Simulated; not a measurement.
Input file for the program:

Input:
```yaml
crystal:
  lattice:
    - [3.9753514849, 0.0, 0.0]
    - [0.0, 3.9753514849, 0.0]
    - [0.0, 0.0, 4.1073553955]
  atoms:
    - { symbol: Nb, position: [0.5, 0.5, 0.4523680584] }
    - { symbol: K, position: [0.0, 0.0, 0.9352363095] }
    - { symbol: O, position: [0.5, 0.5, 0.9016076819] }
    - { symbol: O, position: [0.5, 0.0, 0.4083939751] }
    - { symbol: O, position: [0.0, 0.5, 0.4083939751] }
kpoints:
  mp_grid: { grid: [7, 7, 7] }
hamiltonian:
  xc: r2scan
  pseudopotentials: { kind: paw }
scf:
  occupations: { method: fixed }
elastic: { mode: relaxed_ion, stencil: two_point, amplitude: 0.005, f_tol: 0.0005 }
output: { polarization: {} }
```

Output (shortened):

```
Pseudopotential: Nb, paw, valence charge 13
Pseudopotential: K, paw, valence charge 9
Pseudopotential: O, paw, valence charge 6
Functional definition: r2SCAN
Crystal: 5 atoms, lattice volume = 64.910 Å³
Basis set: ecut = 500 eV, 1655 PW (Γ), exchange–correlation on 120×120×128 points (64 copies of the dense FFT grid, shifted against one another)
Bands: 25, of which v1, the nominal top of the filled ones, is band 20 counted from 1 (19 counted from 0)
Symmetry: 8 space group operations
Space group: P4mm (ITA 99), of the structure as read, at distance tolerance 4.0e-5 Å
k-points: 40 of 343 (time reversal used)
SCF 1 converged in 12 iterations: F = -7817.935946 eV  dr2 = 1.40e-14
relax step   1: F+E_penalty+E_count = -7817.93594641 eV  Δ(F+E_penalty+E_count) = +0.000e0 eV  max|allowed force component| = 8.214e-4 eV/Å  Δτ_max = 0.0000 Å  (12 SCF iters, accepted)
Crystal: 5 atoms, lattice volume = 64.910 Å³
SCF 2 converged in 8 iterations: F = -7817.935946 eV  dr2 = 5.23e-14
relax step   2: F+E_penalty+E_count = -7817.93594642 eV  Δ(F+E_penalty+E_count) = -1.145e-8 eV  max|allowed force component| = 6.235e-4 eV/Å  Δτ_max = 0.0000 Å  (8 SCF iters, accepted)
Crystal: 5 atoms, lattice volume = 64.910 Å³
SCF 3 converged in 7 iterations: F = -7817.935946 eV  dr2 = 7.24e-14
relax step   3: F+E_penalty+E_count = -7817.93594643 eV  Δ(F+E_penalty+E_count) = -9.833e-9 eV  max|allowed force component| = 1.055e-4 eV/Å  Δτ_max = 0.0000 Å  (7 SCF iters, accepted)
Crystal: 5 atoms, lattice volume = 64.910 Å³
SCF 4 converged in 10 iterations: F = -7817.935946 eV  dr2 = 1.47e-16
Crystal: 5 atoms, lattice volume = 64.910 Å³
SCF 5 converged in 2 iterations: F = -7817.935946 eV  dr2 = 2.84e-17
Crystal: 5 atoms, lattice volume = 64.586 Å³
Basis set: ecut = 500 eV, 1647 PW (Γ), exchange–correlation on 120×120×128 points (64 copies of the dense FFT grid, shifted against one another)
Symmetry: 4 space group operations
k-points: 64 of 343 (time reversal used)
SCF 6 converged in 14 iterations: F = -7817.933861 eV  dr2 = 1.06e-14
relax step   1: F+E_penalty+E_count = -7817.93386098 eV  Δ(F+E_penalty+E_count) = +0.000e0 eV  max|allowed force component| = 4.040e-2 eV/Å  Δτ_max = 0.0000 Å  (14 SCF iters, accepted)
Crystal: 5 atoms, lattice volume = 64.586 Å³
SCF 7 converged in 11 iterations: F = -7817.934001 eV  dr2 = 2.99e-14
relax step   2: F+E_penalty+E_count = -7817.93400113 eV  Δ(F+E_penalty+E_count) = -1.401e-4 eV  max|allowed force component| = 1.137e-2 eV/Å  Δτ_max = 0.0046 Å  (11 SCF iters, accepted)
Crystal: 5 atoms, lattice volume = 64.586 Å³
SCF 8 converged in 11 iterations: F = -7817.934013 eV  dr2 = 3.08e-14
relax step   3: F+E_penalty+E_count = -7817.93401344 eV  Δ(F+E_penalty+E_count) = -1.230e-5 eV  max|allowed force component| = 1.205e-2 eV/Å  Δτ_max = 0.0039 Å  (11 SCF iters, accepted)
Crystal: 5 atoms, lattice volume = 64.586 Å³
SCF 9 converged in 10 iterations: F = -7817.934028 eV  dr2 = 9.58e-14
relax step   4: F+E_penalty+E_count = -7817.93402773 eV  Δ(F+E_penalty+E_count) = -1.429e-5 eV  max|allowed force component| = 5.943e-3 eV/Å  Δτ_max = 0.0019 Å  (10 SCF iters, accepted)
Crystal: 5 atoms, lattice volume = 64.586 Å³
SCF 10 converged in 9 iterations: F = -7817.934029 eV  dr2 = 3.08e-14
[...]
SCF 54 converged in 2 iterations: F = -7817.938302 eV  dr2 = 2.18e-15
Crystal: 5 atoms, lattice volume = 64.910 Å³
SCF 55 converged in 11 iterations: F = -7817.935447 eV  dr2 = 4.77e-15
relax step   1: F+E_penalty+E_count = -7817.93544664 eV  Δ(F+E_penalty+E_count) = +0.000e0 eV  max|allowed force component| = 1.666e-4 eV/Å  Δτ_max = 0.0000 Å  (11 SCF iters, accepted)
Crystal: 5 atoms, lattice volume = 64.910 Å³
SCF 56 converged in 2 iterations: F = -7817.935447 eV  dr2 = 1.36e-15
Crystal: 5 atoms, lattice volume = 64.910 Å³
SCF 57 converged in 11 iterations: F = -7817.935447 eV  dr2 = 4.36e-15
relax step   1: F+E_penalty+E_count = -7817.93544664 eV  Δ(F+E_penalty+E_count) = +0.000e0 eV  max|allowed force component| = 1.666e-4 eV/Å  Δτ_max = 0.0000 Å  (11 SCF iters, accepted)
Crystal: 5 atoms, lattice volume = 64.910 Å³
SCF 58 converged in 2 iterations: F = -7817.935447 eV  dr2 = 1.23e-15
WARN: C44 and the rest of its column (C14 to C64, from strain 23), every constant that the crystal's symmetry builds from them, which can be the whole tensor …
SCF converged after 2 iterations
Stability not checked: this state was not tested for a lower state beside it, because too few of the mixer's solves of this state at the end of the SCF gave a …
Free energy (F): -7817.935946 eV
Harris-Foulkes:  -7817.935946 eV  (|F-HF|=3.64e-12)
Internal energy: -7817.935946 eV  (E = F + TS)
E sigma→0 (E₀):  -7817.935946 eV
Fermi energy:    7.877431 eV
--- Per-component energies (eV) ---
  E_band       = -262.838633
  E_kinetic    = 1177.473063
  E_local      = -2406.859544  (includes V_loc(G=0)·N_el)
  E_nonlocal   = 267.937110
  E_hartree    = 818.049202
  E_xc         = -525.940726
  E_vxc        = -742.500305  (∫ρ·V_xc dr)
  E_paw        = -4355.832364  (= ΣΔE_a)
  E_vpaw       = -241.159602  (= ΣTr[D̂ρ^β])
  E_aug_tail   = 0.003051  (compensation charges beyond the density's cutoff)
  E_vtau       = 46.169189  (kinetic-family band-sum trace: ∫τ·v_τ [+ j·A + Jᵃ·Aᵃ] dr)
  E_ewald      = -2792.281300
  E_core_change = -0.484439  (= ΣΔE_core)
  E_smearing   =  0.000000  (= −TS)
  E_closure    =  0.000000  (closes the sum)
  Σ components = -7817.935946   (vs F -7817.935946, Δ=0.00e0)
--- Forces (eV/Å), atoms counted from 1 ---
  atom   1  Nb     0.00000000     0.00000000    -0.00008097
  atom   2  K      0.00000000     0.00000000    -0.00001136
  atom   3  O      0.00000000     0.00000000     0.00000601
  atom   4  O      0.00000000     0.00000000     0.00010426
  atom   5  O      0.00000000     0.00000000     0.00010426
  max |Σ_I F_I| component: 1.22e-4 eV/Å
--- Stress (GPa, compression-positive) ---
       -0.000767       0.000000       0.000000
        0.000000      -0.000767       0.000000
        0.000000       0.000000       0.000938
  P = ⅓ Tr σ = -0.0002 GPa (-0.002 kbar)
--- Band table (eV; the first three rows and the last of 40) ---
  k-point 0: bands = ["-48.6382", "-24.1120", "-23.9519", "-23.9519", "-20.5561", "-10.2502", "-9.8545", "-9.7936", "-3.3434", "-3.3252", "-3.3252", "5.5634", "5.6363", "5.6363", "6.2288", "6.2288", "6.6838", "6.7375", "7.0644", "7.0644", "9.9719", "10.7458", …
  k-point 1: bands = ["-48.6379", "-24.1335", "-23.9513", "-23.9513", "-20.5517", "-10.2250", "-9.8514", "-9.6870", "-3.3203", "-3.3203", "-3.3171", "5.0178", "5.5155", "5.5155", "6.1299", "6.1299", "6.4767", "6.6095", "7.0837", "7.0837", "9.9892", "11.0903", …
  k-point 2: bands = ["-48.6372", "-24.1810", "-23.9498", "-23.9498", "-20.5421", "-10.2181", "-9.8445", "-9.3778", "-3.3093", "-3.3093", "-3.2570", "3.8239", "5.2402", "5.2402", "5.9906", "5.9906", "6.1225", "6.4499", "7.0988", "7.0988", "10.0285", …
  k-point 39: bands = ["-48.6317", "-24.2040", "-24.0966", "-24.0965", "-20.5087", "-9.0846", "-8.9201", "-8.9011", "-3.5487", "-3.5347", "-3.4890", "2.6080", "2.7991", "3.5691", "3.9580", "4.0789", "4.1060", "7.5919", "7.6204", "7.8774", "13.4155", …
--- Elastic constants: 4 strain directions × 2 members + reference (group order 8) ---
  dense FFT box of the reference and of every strained cell: 30×30×32
  strains applied: 11, 33, 23, 12; error gains …
  reference relaxed by the batch: 3 steps …
  largest displacement 3.0e-5 Å; the constants are those of the deck's cell at these positions:
  atoms:
    - { symbol: Nb, position: [0.49999999999999994, 0.49999999999999994, 0.4523632059922947] }
    - { symbol: K, position: [0.0, 0.0, 0.935234348519663] }
    - { symbol: O, position: [0.49999999999999994, 0.49999999999999994, 0.9016150837467162] }
    - { symbol: O, position: [0.49999999999999994, 0.0, 0.40839368087066297] }
    - { symbol: O, position: [0.0, 0.49999999999999994, 0.40839368087066297] }
  C = ∂σ_k/∂η_j (tension-positive GPa; Voigt order 11 22 33 23 13 12):
       376.272     89.845     78.562      0.000      0.000      0.000
        89.845    376.272     78.562      0.000      0.000      0.000
        78.711     78.711    132.776      0.000      0.000      0.000
         0.000      0.000      0.000     31.896      0.000      0.000
         0.000      0.000      0.000      0.000     31.896      0.000
         0.000      0.000      0.000      0.000      0.000     99.394
  reference stress σ⁰ (GPa):      0.001      0.001     -0.001      0.000      0.000      0.000
  moduli (Voigt/Reuss/Hill, GPa): K = 153.28/118.72/136.00   G = 75.18/50.85/63.02   E = 163.76   ν = 0.299
  mechanically stable: yes (min eigenvalue of sym C = 31.90 GPa)
  e, the proper piezoelectric tensor (elastic.mode: relaxed_ion; C/m²; rows x y z; Voigt order 11 22 33 23 13 12):
       0.00000    0.00000    0.00000    0.00000   34.92131    0.00000
       0.00000    0.00000    0.00000   34.92131    0.00000    0.00000
      -0.10143   -0.10143    4.07169    0.00000    0.00000    0.00000
  ±, each entry's uncertainty from the finite density of the strings (C/m²), an estimate: the size of the correction for it that the entry includes:
       0.00000    0.00000    0.00000    0.00000    0.24514    0.00000
       0.00000    0.00000    0.00000    0.24514    0.00000    0.00000
       0.00158    0.00158    0.01358    0.00000    0.00000    0.00000
  harmonic check of the ions' relaxations: strain 23: 1 of 1 pair far from harmonic (see the warning)
  the stresses are not corrected for the forces that the relaxations left standing (`elastic.f_tol`)
  strain η (Voigt 11):  stress-route row diagonal C_11 = 376.27 GPa, energy-path curvature d²(F+E_count+ΔE)/dδ²/Ω₀ = 376.38 GPa
         δ    σ_11 (GPa)             F (eV)   n_scf  n_hpsi   n_pw
    -5.000e-3      -1.9123       -7817.9340289       2   12708   1652   relax 6 steps, max|allowed force component| 2.64e-5 eV/Å
     5.000e-3       1.8504       -7817.9340629       2   12741   1677   relax 6 steps, max|allowed force component| 7.09e-6 eV/Å
  strain η (Voigt 33):  stress-route row diagonal C_33 = 132.78 GPa, energy-path curvature d²(F+E_count+ΔE)/dδ²/Ω₀ = 132.71 GPa
         δ    σ_33 (GPa)             F (eV)   n_scf  n_hpsi   n_pw
    -5.000e-3      -0.7057       -7817.9352531       2    7998   1659   relax 6 steps, max|allowed force component| 1.87e-5 eV/Å
     5.000e-3       0.6221       -7817.9353018       2    7942   1671   relax 5 steps, max|allowed force component| 1.71e-4 eV/Å
  strain η (Voigt 23):  stress-route row diagonal C_44 = 31.90 GPa, energy-path curvature d²(F+E_count+ΔE)/dδ²/Ω₀ = -463.85 GPa
         δ    σ_23 (GPa)             F (eV)   n_scf  n_hpsi   n_pw
    -5.000e-3      -0.1595       -7817.9383021       2   19860   1666   relax 10 steps, max|allowed force component| 1.67e-4 eV/Å
     5.000e-3       0.1595       -7817.9383021       2   19818   1666   relax 10 steps, max|allowed force component| 1.66e-4 eV/Å
  strain η (Voigt 12):  stress-route row diagonal C_66 = 99.39 GPa, energy-path curvature d²(F+E_count+ΔE)/dδ²/Ω₀ = 99.42 GPa
         δ    σ_12 (GPa)             F (eV)   n_scf  n_hpsi   n_pw
    -5.000e-3      -0.4970       -7817.9354466       2   12735   1666   relax 1 steps, max|allowed force component| 1.67e-4 eV/Å
     5.000e-3       0.4970       -7817.9354466       2   12709   1666   relax 1 steps, max|allowed force component| 1.67e-4 eV/Å
--- Formal polarisation (Berry phase): one branch of a lattice of values; only differences between neighbouring runs are physical ---
  axis  mesh            electronic          ionic      p = total  spread (rad)  least overlap  resolved gap  δp at fixed H ≤   (phases in cycles; p mod 1 …
  b1    7×7×7           0.00000000    12.50000000    12.50000000      0.000000         0.9320        2.9054           5.0e-6
  b2    7×7×7           0.00000000    12.50000000    12.50000000      0.000000         0.9320        2.9054           5.0e-6
  b3    7×7×7          -0.68079757    24.60824549    23.92744791      0.483324         0.9498        2.9054           5.0e-6
  quantum along a1:   0.06124381 e/Å² =    98.123398 µC/cm²
  quantum along a2:   0.06124381 e/Å² =    98.123398 µC/cm²
  quantum along a3:   0.06327744 e/Å² =   101.381643 µC/cm²
  P = (  0.76554760,   0.76554760,   1.51406776) e/Å² = ( 1226.542471,  1226.542471,  2425.803993) µC/cm²  (mod the quanta)
```

Cost: around 30 core-minutes (rough) on shared cores.

This is a known high-temperature phase of the composition, computed here at zero pressure and temperature. Symmetry was held in the r²SCAN relaxation. At this level the phase is dynamically unstable (imaginary phonons). The run is not spin-polarised. Scalar-relativistic: spin–orbit coupling is off unless named, which matters more the heavier the elements.

Potentials: the later of the program's two PAW sets.

The program is a plane-wave DFT code.
